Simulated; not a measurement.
Polymorphs of B, each relaxed with PBE+D3(BJ) (plane waves, PAW):

A: α-B12 (R-3m)
a = b = 4.8607 Å, c = 12.4616 Å, α = β = 90.00°, γ = 120.00°

| atom | site | symmetry | x | y | z |
|---|---|---|---|---|---|
| B | 18h | .m | 0.2380 | 0.1190 | 0.1084 |
| B | 18h | .m | 0.1975 | 0.3950 | 0.0244 |

B: Cmce
a = 2.917 Å, b = 5.285 Å, c = 3.237 Å, α = β = γ = 90.00°

```json
[
 {"atom": "B", "site": "8f", "symmetry": "m..", "x": "0.0000", "y": "0.1561", "z": "0.0898"}
]
```

Q: Put the candidates in order of energy per atom at 0 K, lowest first, for PBE+D3(BJ).

A: A (+0 meV/atom), B (+244 meV/atom)

Q: Give each one's gap.

A: A 1.37 eV; B no gap.

Constructed cells (a structure type filled with these elements, in neither database checked): B. Not the usual ambient phase: B. All cells were relaxed under the symmetry of their starts (and spin orders); stability against distortions was not tested throughout.

Energies hold the estimated change up to a 700 eV cutoff; steps of a few meV lie near the error of the meshes.

Potentials: the earlier of the program's two PAW sets.
